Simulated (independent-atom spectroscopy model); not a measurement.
# Gd₂MgPtO₆: ion backscattering

Material: Gd₂MgPtO₆, density 8.873 g/cm³ (from a DFT-relaxed cell). Simulated ion backscattering from a thin film (Rutherford cross sections with L'Ecuyer screening, mean atomic weights, no energy loss or resonances); ideal resolution, and atoms about as light as the ion give no peak.

Conditions: 2 MeV ⁴He ions, scattering angle 170°.

```csv
energy (keV),assignment,relative intensity,kinematic factor,cross section (b/sr)
725,O,4.2,0.3625,0.0741
1034,Mg,1.7,0.5170,0.179
1808,Gd,100.0,0.9039,5.31
1844,Pt,74.0,0.9218,7.87
```

Question: How do the shares of the listed intensity compare with the atomic fractions?

Answer: Gd: 55.6 % of the intensity, 20.0 % of the atoms; Pt: 41.1 % of the intensity, 10.0 % of the atoms; O: 2.3 % of the intensity, 60.0 % of the atoms; Mg: 0.9 % of the intensity, 10.0 % of the atoms. The Rutherford cross section grows roughly as Z².
